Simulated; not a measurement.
# From formation energies to a reaction energy: NaHgH2

Computed with DFT PBE, scalar-relativistic, plane waves, PAW. All cells share a 420 eV cutoff and Γ-centred k meshes spaced at most about 0.3 Å⁻¹ (about 0.25 or finer for metals, 2π included). No spin polarisation.

The zero of energy is the elements' standard structures at the same level (H₂ as a molecule); no fitted shifts are applied. The references include crystalline Hg.

These are static total energies at zero pressure. Spin–orbit coupling, which can matter for Hg, is left out. With hydrogen, zero-point motion can shift formation energies by some tens of meV/atom.

A trial structure of NaHgH2 (reached from: RbAgO2 type (Pmmm); relaxed: space group Pmmm (No. 47), a = 3.274 Å, b = 3.375 Å, c = 5.352 Å) has a formation energy of 0.249 eV/atom. At its composition the lowest mixture among the elements and 7 reference phases computed alike (others may be missing) consists of these:

```tsv
phase	source	ΔE_f (eV/atom)
H2 (gas)	element	0.000
NaH (Fm-3m)	COD	-0.196
NaHg2 (P6/mmm)	COD	-0.253
```

Question: Write the balanced decomposition and find its energy per atom, per formula unit and per mole of formula units.

Answer: Balancing Na, Hg and H gives 4 NaHgH2 → 3 H2 + 2 NaH + 2 NaHg2. The left side holds 16 atoms, and the products take 6/16 (H2), 4/16 (NaH) and 6/16 (NaHg2) of them. The mixture therefore lies at 6/16 × (0.000) + 4/16 × (-0.196) + 6/16 × (-0.253) = -0.144 eV/atom. The reaction energy is -0.144 − (0.249) = -0.393 eV/atom. Times 4 atoms that is -1.572 eV per NaHgH2, and times 96.485 it is -152 kJ per mole of NaHgH2. Decomposition is downhill, so the trial structure is unstable against this mixture. Entropy of the gas would favour the products further at finite temperature.
